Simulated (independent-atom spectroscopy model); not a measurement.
Calculated: specular X-ray reflectivity by Parratt recursion with Névot-Croce roughness and Henke factors; no beam divergence or background; θ is the grazing angle of incidence, not 2θ. Photon energy 17479.3 eV (λ = 0.7093 Å).

Q: A film of Rh lies on MgO (density 3.58 g/cm³, roughness 0.84 nm). What thickness, density and surface roughness give this curve?

```tsv
θ (°)	log₁₀ R
0.07	-0.01
0.09	-0.01
0.11	-0.01
0.13	-0.02
0.15	-0.02
0.17	-0.03
0.19	-0.06
0.21	-0.23
0.23	-1.50
0.25	-0.84
0.27	-1.21
0.29	-2.21
0.31	-1.61
0.33	-1.55
0.35	-1.95
0.37	-2.65
0.39	-2.24
0.41	-2.08
0.43	-2.29
0.45	-2.81
0.47	-2.90
0.49	-2.61
0.51	-2.60
0.53	-2.87
0.55	-3.26
0.57	-3.18
0.59	-3.01
0.61	-3.05
0.63	-3.30
0.65	-3.55
0.67	-3.48
0.69	-3.38
0.71	-3.45
0.73	-3.65
0.75	-3.80
0.77	-3.77
0.79	-3.73
0.81	-3.79
0.83	-3.94
0.85	-4.05
0.87	-4.05
0.89	-4.05
0.91	-4.10
0.93	-4.22
0.95	-4.30
0.97	-4.33
0.99	-4.34
1.01	-4.39
1.03	-4.48
1.05	-4.55
```

A: The curve was made with thickness 19.7 nm, density 10.89 g/cm³ and roughness 0.33 nm. In a fit the fringe spacing fixes the thickness, the fringe contrast, and the critical angle where the film's is the higher one, the density, and the decay at high angle the roughness. Three successive clear minima on this grid, from 0.55° to 0.75°, give λ/(2Δsin θ) ≈ 20 nm without a refraction correction.
